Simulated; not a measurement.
How far is this Hf₃Si₂ from the hull?

Theory: DFT PBE, scalar-relativistic, plane waves, PAW. All cells share a 420 eV cutoff and Γ-centred k meshes spaced at most about 0.3 Å⁻¹ (about 0.25 or finer for metals, 2π included). No spin polarisation.

Formation energies are uncorrected and refer to the elements' standard structures at the same level.

These are static total energies at zero pressure. These runs have no spin–orbit coupling, which can matter for Hf.

The competitors are the elements and 4 reference phases of this chemical system (from databases or known types: Hf2Si, Hf3Si2, HfSi, HfSi2), relaxed at the same level; other known phases may be missing.

The candidate was reached from: Zr3Cd2 type (Pmmm), changed on relaxing.

```xyz
5
Lattice="5.4138 0.0000 0.0000 0.0000 5.4138 0.0000 0.0000 0.0000 4.4740" Properties=species:S:1:pos:R:3 pbc="T T T"
Hf    0.0000    2.7069    0.0000
Hf    2.7069    0.0000    0.0000
Hf    0.0000    0.0000    0.0000
Si    2.7069    2.7069    2.2370
Si    2.7069    2.7069    0.0000
```

Problem. Is it stable, and against what?

Solution. Not the lowest form: another structure of the same formula lies lower. Its formation energy is 1.220 eV/atom. The lowest competing phase at this composition is this:

| phase | space group | source | share of atoms | ΔE_f (eV/atom) |
| --- | --- | --- | --- | --- |
| Hf3Si2 | P4/mbm (No. 127) | Materials Project | 1.0000 | -0.797 |

The candidate lies 2.02 eV/atom above this phase. The candidate matches no cell in the subsets of the Crystallography Open Database and the Materials Project at hand. A phase this far over the hull is unlikely to be made. It holds Si–Si chains (shortest 2.24 Å).
